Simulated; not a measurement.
The end point of a relaxation of IrO2. Space group I4₁/amd (No. 141). Computed with PBEsol (plane waves to 420 eV, PAW, scalar-relativistic).

```cif
data_Ir4O8
_chemical_formula_sum 'Ir4 O8'
_space_group_name_H-M_alt 'I41/amd :1'
_space_group_IT_number 141
_space_group_name_Hall 'I 4bw 2bw -1bw'
_cell_length_a 5.53365
_cell_length_b 5.53365
_cell_length_c 10.05768
_cell_angle_alpha 90.000
_cell_angle_beta 90.000
_cell_angle_gamma 90.000
loop_
_atom_site_label
_atom_site_type_symbol
_atom_site_symmetry_multiplicity
_atom_site_Wyckoff_symbol
_atom_site_fract_x
_atom_site_fract_y
_atom_site_fract_z
_atom_site_occupancy
Ir1 Ir 4 a 0.00000 0.00000 0.00000 1
O1 O 8 c 0.00000 0.25000 0.12500 1
```
(The calculation used a cell of 6 atoms; values per cell refer to that cell.)

For IrO2, the volume per atom is 25.66 Å³ and the band gap is zero (metallic). The density of states at the Fermi level comes out as about 0.79 states/eV/atom (0.05 eV Fermi–Dirac broadening, 12×12×12 k-mesh) and the shortest distances is Ir–O 1.87 Å; O–O 2.77 Å. The k-mesh is 12×12×12.

Band energies at high-symmetry points (eV from the Fermi level; labels of this space group; no spin-orbit coupling), from −5 eV up to 1.3 eV:

```json
[
 {"point": "Γ", "energies": "-4.89 -4.89 -3.70 -3.35 -3.29 -3.29 -3.03 -2.27 -1.77 -1.77 0.80 0.99"},
 {"point": "X", "energies": "-4.17 -4.17 -1.79 -1.79 -0.48 -0.48 -0.41 -0.41 1.18 1.18"},
 {"point": "P", "energies": "-4.90 -4.90 -4.57 -4.57 -1.57 -1.57 -0.61 -0.61 -0.25 -0.25 0.72 0.72"},
 {"point": "N", "energies": "-4.56 -4.22 -3.35 -2.61 -2.50 -0.56 -0.13 -0.05 -0.03 0.02 0.58"},
 {"point": "M", "energies": "-3.50 -3.50 -1.95 -1.95 -0.58 -0.58 0.28 0.28 0.70 0.70"},
 {"point": "S", "energies": "-4.87 -4.57 -3.50 -2.21 -1.31 -0.88 -0.72 0.01 0.06 0.46 0.99"},
 {"point": "S0", "energies": "-4.87 -4.57 -3.50 -2.21 -1.31 -0.88 -0.72 0.01 0.06 0.46 0.99"},
 {"point": "R", "energies": "-4.27 -4.27 -1.56 -1.56 -0.85 -0.85 -0.07 -0.07 0.95 0.95"}
]
```

The calculation was run without spin polarisation, so it does not show whether this structure would be magnetic. No Hubbard U is applied.

The run could not lose the symmetry of its start.

All atoms sit on sites fixed by symmetry, so only the cell could relax.

The first start was generated by a random draw of sites in a space group. Materials Project lists a structure of IrO2 in the same space group, I4₁/amd (No. 141); the sites were not compared with it, nor with measured phases. Known forms of IrO2 include space group No. 136.
